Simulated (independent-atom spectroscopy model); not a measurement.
Calculated from tabulated bound coherent scattering lengths (real part) and cross sections, with absorption scaled as 1/v; nuclear scattering only. For elements without stable isotopes the table gives one long-lived isotope.

Q: Work out the neutron scattering length density of Cs₂TcCl₆ (density 3.445 g/cm³).

A: With a formula mass of 577.6 g/mol there are N = 0.003592 formula units per Å³; 1 fm = 10⁻⁵ Å.

| element | atoms | b (fm) | atoms × b |
| --- | --- | --- | --- |
| Cs | 2 | 5.420 | 10.84 |
| Tc | 1 | 6.800 | 6.80 |
| Cl | 6 | 9.579 | 57.48 |

The sum is 75.12 fm, so ρ = NΣb = 2.70 × 10⁻⁶ Å⁻², and total reflection ends at q = 4√(πρ) = 0.0116 Å⁻¹.
